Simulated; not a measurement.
With PBEsol (plane waves, PAW), N in the tetragonal phase (P4_2/mnm; N on 4f) relaxes to a = 4.476 Å, c = 5.809 Å.

The Kohn–Sham gap is 7.42 eV (indirect). The valence maximum lies at A and the conduction minimum at Γ.

The first step of the workflow began from a Materials Project structure, measured or hypothetical; the Crystallography Open Database copy checked does not list it. It is not the usual solid phase (space group No. 205). The PBEsol relaxation kept the symmetry of its start; whether a distortion lowers the energy is not shown. The substance is a gas or liquid at ambient conditions. A crystal of weakly bound molecules computed without a dispersion correction: the cell and the soft elastic constants depend strongly on that.

Potentials: the later of the program's two PAW sets.
